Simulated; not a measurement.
TiGe2 in space group Fddd (No. 70; Ti on 8b, Ge on 16f) at seven volumes, PBE in a plane-wave PAW code, shape and atoms relaxed at each. One row is withheld.

| V (Å³/atom) | P (GPa) |
|---|---|
| 14.706 | 12.88 |
| 15.191 | 7.84 |
| 15.676 | 3.59 |
| 16.161 | 0.00 |
| 16.646 | -3.01 |
| 17.130 | -5.46 |
| 17.615 | ? |

**Question.** Fit the shown pressures and predict the withheld one.

**Answer.** P = (3/2)B₀(x^(7/2) − x^(5/2))[1 + (3/4)(B′ − 4)(x − 1)] with x = (V₀/V)^(2/3). Least squares on the six rows gives V₀ = 16.163 Å³/atom, B₀ = 109 GPa, B′ = 4.84. At V = 17.615, x = 0.9443 and P = -7.62 GPa. The run itself gave -7.51 GPa.

The first step of the workflow began from a Materials Project structure, measured or hypothetical; the Crystallography Open Database files this formula in space group No. 70, but the cells were not matched. Its standing as an ambient phase is unchecked. The PBE relaxation kept the symmetry of its start; whether a distortion lowers the energy is not shown. No spin polarisation was allowed.

Potentials: the later of the program's two PAW sets.
